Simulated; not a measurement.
The relaxed structure here is a generated cell of HfN: the first start was made by placing the elements on the sites of a structure type, and the end was not matched to a known phase here, so it may be hypothetical. Known forms of HfN include space group No. 225.

A relaxed structure of HfN. Space group P4/nmm (No. 129), AFLOW prototype AB_tP4_129_a_c (B10, as in PbO). Level of theory: PBEsol (plane waves to 420 eV, PAW, scalar-relativistic).

```cif
data_Hf2N2
_chemical_formula_sum 'Hf2 N2'
_space_group_name_H-M_alt 'P 1'
_space_group_IT_number 1
_cell_length_a 3.82547
_cell_length_b 3.82547
_cell_length_c 4.70984
_cell_angle_alpha 90.000
_cell_angle_beta 90.000
_cell_angle_gamma 90.000
loop_
_space_group_symop_operation_xyz
  'x, y, z'
loop_
_atom_site_label
_atom_site_type_symbol
_atom_site_fract_x
_atom_site_fract_y
_atom_site_fract_z
_atom_site_occupancy
Hf1 Hf 0.50000 0.00000 0.17874 1
Hf2 Hf 0.00000 0.50000 0.82126 1
N1 N 0.00000 0.00000 0.00000 1
N2 N 0.50000 0.50000 0.00000 1
```

```yaml
volume_per_atom: 17.23 Å³
band_gap: zero (metallic)
Density of states at the Fermi level: about 0.41 states/eV/atom (0.05 eV Fermi–Dirac broadening, 12×12×10 k-mesh)
shortest_distances: Hf–N 2.09 Å; N–N 2.71 Å; Hf–Hf 3.19 Å
k-mesh: 12×12×10
```

Band energies at high-symmetry points (eV from the Fermi level; labels of this space group; no spin-orbit coupling), from −5 eV up to 2.7 eV:

```tsv
point	energies
Γ	-4.49 -2.39 -2.39 -2.34 0.47
X	-4.99 -4.99 -4.82 -4.82 -3.73 -3.73 -1.24 -1.24
M	-3.56 -3.56 -2.67 -2.67 -0.17 -0.17 0.22 0.22
Z	-4.71 -2.58 -2.58 -1.07 0.62
R	-4.92 -4.92 -4.88 -4.88 -4.14 -4.14 0.19 0.19 2.40 2.40
A	-3.55 -3.55 -3.25 -3.25 1.00 1.00 1.16 1.16 2.03 2.03
```

No spin polarisation in the result.

The run could not lower the symmetry of its start; a shaken copy of this end point relaxes with PBEsol to I4/mmm (No. 139), 0.10 eV/atom lower.
